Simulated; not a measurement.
Input:

Gd₂CCl₂:
```
CELL_PARAMETERS angstrom
      3.75492     0.00000     0.00000
     -1.87746     3.25185     0.00000
      0.00000     0.00000     9.30389
ATOMIC_POSITIONS crystal
  Cl 0.33333 0.66667 0.83510
  Cl 0.66667 0.33333 0.16490
  Gd 0.33333 0.66667 0.35283
  Gd 0.66667 0.33333 0.64717
  C  0.00000 0.00000 0.50000
```
Starting moments (μB, in the order of the atoms Cl Cl Gd Gd C): 0.0 0.0 7.1 7.1 -0.2.

This is the r²SCAN+D4-relaxed structure.

**Question.** All from r²SCAN+D4 (plane waves, PAW), unless another level is named. Estimate the formation energy from the elements (no fitted shifts).

**Answer.** -1685 meV/atom.

**Question.** What about the smallest direct gap on the standard path?

**Answer.** 0.68 eV.

**Question.** Predict the band gap.

**Answer.** 0.65 eV (indirect).

Space group P-3m1. The workflow started from an entry of the Crystallography Open Database (COD). Whether it is the stable phase at ambient conditions was not checked. The cell was relaxed with r²SCAN+D4 under the symmetry of its start; whether a distortion lowers the energy is not shown. Spin order of the final state: ferromagnetic, chosen from 2 collinear starts compared on coarse meshes (ties went to the first, and starts can fall back to one state), not a proven ground state. The 4f shell is in the valence, and the state reached may lie above the lowest one. Other orbital occupations within this spin state were not tried. No Hubbard U is applied. The references are the lowest solids computed at this level, not always the standard phases (solids in place of the gases). Spin–orbit coupling is left out wherever it is not named.

Potentials: the later of the program's two PAW sets.
